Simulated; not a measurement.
CdS (wurtzite), relaxed and computed with several functionals (plane waves, PAW). Much of their spread follows the volume that each gives.

```tsv
functional	V (Å³/atom)	B₀ by P(V) fit (GPa)
PBE	26.04	53.2
r²SCAN	25.42	60.3
HSE06	25.51	59.3
LDA	23.85	?
```

Q: Fit a straight line to ln B₀ against ln V and predict the withheld value.

A: Least squares on the 3 shown rows: ln B₀ = -5.23 × ln V + (21.022), with a scatter of 0.1 %. For LDA this gives 84.2. The run itself gave 67.7, a miss of 24.4 % of that. LDA's volume lies far outside the narrow range of the three fitted rows, two of which nearly coincide, so their small scatter says little about how well the line extrapolates.

All cells were relaxed under the symmetry of their starts (and spin orders); stability against distortions was not tested throughout. Spin–orbit coupling is left out wherever it is not named.

Potentials: the earlier of the program's two PAW sets. The files were generated under PBE; for other functionals the program regenerates the frozen cores, and for LDA and PBEsol the local potential too.

The program is a plane-wave DFT code.
